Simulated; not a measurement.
MoN₂:
```yaml
crystal:
  lattice:
    - [1.48574, 0.85779, 4.48723]
    - [-1.48574, 0.85779, 4.48723]
    - [0.00000, -1.71558, 4.48723]
  atoms:
    - { symbol: Mo, position: [0.99977, 0.99977, 0.99977] }
    - { symbol: N, position: [0.41364, 0.41364, 0.41364] }
    - { symbol: N, position: [0.25261, 0.25261, 0.25261] }
```
The run is spin-polarised; directions of the spins, atom by atom: 0 ↑ ↑.

Relaxed with PBEsol. Special points in fractions of this cell's reciprocal vectors: Γ (0.000, 0.000, 0.000); T (0.500, 0.500, 0.500); H2 (0.809, 0.191, 0.500); H0 (0.500, -0.191, 0.191); L (0.500, 0.000, 0.000); S0 (0.346, -0.346, 0.000); S2 (0.654, 0.000, 0.346); F (0.500, 0.000, 0.500).

**Question.** List the band energies nearest the Fermi level at these points for DFT-PBEsol with PAW potentials.

**Answer.** In eV from the Fermi level; about four levels below and three above (degenerate sets whole), none deeper than 8.9 eV; points with the same levels are listed once.

```
k                             below                above
----  -----------------------------  -------------------
Γ ↑         -5.06 -5.06 -2.95 -2.95  1.02 1.96 3.51 3.51
T ↑   -5.11 -5.11 -2.84 -2.84 -1.62       2.39 3.64 3.64
H2 ↑        -3.74 -2.16 -0.71 -0.59       0.90 4.97 4.99
L ↑         -4.62 -3.72 -2.08 -0.24       0.27 2.59 3.01
S0 ↑        -3.75 -1.94 -0.83 -0.57       0.81 5.00 5.08
F ↑         -4.38 -3.79 -2.39 -0.83       0.06 2.62 2.87
Γ ↓         -4.85 -4.85 -2.68 -2.68  2.16 2.36 3.71 3.71
T ↓         -4.73 -2.57 -2.57 -0.76       3.01 3.84 3.84
H2 ↓        -3.54 -3.23 -1.69 -0.53       0.18 1.03 5.21
L ↓         -4.37 -4.27 -3.39 -1.75       0.39 0.96 2.73
S0 ↓        -3.68 -3.20 -1.51 -0.50       0.08 0.94 5.23
F ↓         -4.09 -3.21 -2.06 -0.01       0.52 2.77 2.95
```

Space group R3m. The start of the workflow was typed in or built on a structure type; neither database checked (COD, Materials Project) lists it. Whether it is the stable phase at ambient conditions was not checked. Symmetry was held in the PBEsol relaxation; its stability against distortions is not shown here. Magnetic state: ferromagnetic, not a proven ground state. The moments sit mainly on the two nitrogen atoms (about 0.47 and 0.36 μB), with almost none on Mo. Its formation energy is positive at this level, so the cell may be metastable or incomplete. No Hubbard U is applied. A crystal of weakly bound layers computed without a dispersion correction: the cell and the soft elastic constants depend strongly on that. Spin–orbit coupling is left out wherever it is not named.

Potentials: the earlier of the program's two PAW sets. The files were generated under PBE; for other functionals the program regenerates the frozen cores, and for LDA and PBEsol the local potential too.
